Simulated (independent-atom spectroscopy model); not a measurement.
Simulated ion backscattering from a thin film (Rutherford cross sections with L'Ecuyer screening, mean atomic weights, no energy loss or resonances); ideal resolution, and atoms about as light as the ion give no peak. Conditions: 2 MeV ⁴He ions, scattering angle 150°.

Q: Which composition gives this spectrum?

| energy (keV) | relative intensity |
| --- | --- |
| 1170 | 4.1 |
| 1530 | 4.9 |
| 1829 | 100.0 |

In this model the signal per atom, relative to the largest, is 0.0414 for the peak at 1170, 0.146 for the peak at 1530, 1.00 for the peak at 1829.

A. ErFe₂Si₂
B. ErFe₁₀Si₂
C. Er₃FeSi₃
D. Er₃Fe₂Si₃

A: C. Assignments: 1170 Si, 1530 Fe, 1829 Er. Intensity over signal per atom gives Si 4.1/0.0414 ≈ 100, Fe 4.9/0.146 ≈ 33, Er 100.0/1.00 ≈ 100, in the ratio 3 : 1 : 3.
